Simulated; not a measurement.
An ordered 4-atom cell of KYTe2 on the rocksalt lattice (R-3m), relaxed with r2SCAN, was run in a plane-wave code under altered settings. All numbers are computed, without spin polarisation but where a row says otherwise.

```
K Y Te
1.0
     2.24663    1.29709    8.16928
    -2.24663    1.29709    8.16928
     0.00000   -2.59419    8.16928
K Y Te
1 1 2
Direct
  0.00000 0.00000 0.00000
  0.50000 0.50000 0.50000
  0.23660 0.23660 0.23660
  0.76340 0.76340 0.76340
```

The base run's other keys:
```yaml
kpoints:
  mp_grid: { grid: [4, 4, 4] }
hamiltonian:
  xc: hse06
scf:
  occupations: { method: fixed }
  n_extra_bands: 5
```

It takes 15 iterations with 2811 plane waves at 420 eV and 13 k points, and leaves a mean stress of -0.09 GPa. The gap over this mesh is 2.034 eV.

Outcomes, with energy and stress as changes against the base:
```csv
setting,outcome,ΔF (meV/atom),Δ mean stress (GPa),gap on the mesh (eV),iterations
scf.exx.ecutfock_ratio: 4,converged,0.0,0.0,2.034,15
"PBE hybrid, exx coeff -0.2, omega 0.3 1/Å",refused,–,–,–,–
scf.occupations: methfessel_paxton 0.001,converged,0.0,0.0,2.034,16
scf.convergence.dr2_threshold: 1e-12,converged,0.0,0.0,2.034,19
```
A dash marks a value that wasn't obtained or can't be compared. Stress is positive in compression.

- PBE hybrid, exx coeff -0.2, omega 0.3 1/Å. The input is refused before any iteration. Error: invalid value for `hamiltonian.xc.exx.coeff`: must be finite and in (0, 1]; got -0.2

Within 1 meV an atom, 0.1 GPa and 0.005 eV of the base stay: scf.exx.ecutfock_ratio: 4; scf.occupations: methfessel_paxton 0.001; scf.convergence.dr2_threshold: 1e-12.

No spin-orbit coupling is included; it can move band edges with weight on the heavy atoms by tenths of an eV.

The program warns that its thresholds are loose for a hybrid's stress.

Cost: 4 of the runs behind this (inputs of 4 atoms) took 33 to 35 s of wall time each, on 4 threads (processor not recorded). For example: HSE06 single point, 35 s. Launch command: `dft run input.yaml --threads 4 --pin off --max-ram 3686MiB --backend cpu --events-out ev --progress --plain --runs-dir out`. The program was a development build.
